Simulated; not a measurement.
## How far is this Y3AlN4 from the hull?

Computed with an electronic-structure code, DFT PBE, scalar-relativistic, plane waves, PAW. All cells share a 420 eV cutoff and Γ-centred k meshes spaced at most about 0.3 Å⁻¹ (2π included). No spin polarisation.

Formation energies are uncorrected and refer to the elements' standard structures at the same level (N₂ as a molecule).

All energies are static (0 K, no zero-point motion).

The competitors are the elements and 8 reference phases of this chemical system (from databases or known types: AlN, Y2Al, Y3Al2, YAl, YAl2, YAl2N3, YAl3, YN), relaxed at the same level; other known phases may be missing.

The candidate was reached from: Y and Al ordered on rock salt sites.

Space group P4/mmm (No. 123). a = 3.407 Å, b = 3.407 Å, c = 9.365 Å, α = 90.00°, β = 90.00°, γ = 90.00°
```csv
atom,site,symmetry,x,y,z
Y,2h,4mm,0.5000,0.5000,0.2336
Y,1b,4/mmm,0.0000,0.0000,0.5000
Al,1a,4/mmm,0.0000,0.0000,0.0000
N,2g,4mm,0.0000,0.0000,0.2255
N,1d,4/mmm,0.5000,0.5000,0.5000
N,1c,4/mmm,0.5000,0.5000,0.0000
```

The lowest competing mixture at this composition:

```
phase       space group         source  share of atoms  ΔE_f (eV/atom)
  AlN  P6_3mc (No. 186)            COD          0.2500          -1.368
   YN   Fm-3m (No. 225)  textbook type          0.7500          -1.699
```

Problem. What are the hull's energy here, the candidate's formation energy and its margin?

Solution. The hull lies at -1.616 eV/atom, the weighted sum of the last column. The candidate has -1.349 eV/atom, which is 0.27 eV/atom above it. The candidate matches no cell in the subsets of the Crystallography Open Database and the Materials Project at hand. A phase this far over the hull is unlikely to be made.
